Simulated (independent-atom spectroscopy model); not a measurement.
## YTh₄O₁₀: electron-excited X-ray lines

Material: YTh₄O₁₀, density 8.958 g/cm³ (from a DFT-relaxed cell). Simulated for a thin foil from relativistic binary-encounter-Bethe cross sections with tabulated yields, Coster-Kronig feeding and branching; no absorption or detector response. Only a fixed set of main lines is modelled (Kα, Kβ; from Sc Lℓ, Lη, Lα, Lβ1-4,6,15, Lγ1-3; from Gd Mα and Mβ, which are rough), and Siegbahn partners within 80 eV are merged at their weighted mean. Lines under 0.5 % are left out.

Input settings:

```yaml
task: "edx"
elements: ["Y", "Th", "O"]
counts: [1, 4, 10]
density: 8.958   # g/cm^3
beam_energy: 80.0   # keV
range_end: 20   # keV
```

Conditions: 80 keV beam, spectrum up to 20 keV.

```
energy (keV)  assignment  relative intensity
       0.525     O Kα1,2                78.4
       1.686        Y Lℓ                0.58
       1.922     Y Lα1,2                14.9
       1.996       Y Lβ1                 6.3
       2.068     Y Lβ3,4                0.94
       2.996    Th Mα1,2               100.0
       3.147       Th Mβ                58.2
      11.118       Th Lℓ                 2.2
      12.809      Th Lα2                 3.7
      12.968      Th Lα1                32.6
      14.933     Y Kα1,2                 6.0
      14.970      Th Lβ6                0.55
      15.619   Th Lβ2,15                 7.5
      15.641      Th Lβ4                 1.5
      16.202      Th Lβ1                11.0
      16.426      Th Lβ3                 1.4
      16.734     Y Kβ1,3                0.96
      18.980      Th Lγ1                 2.4
```
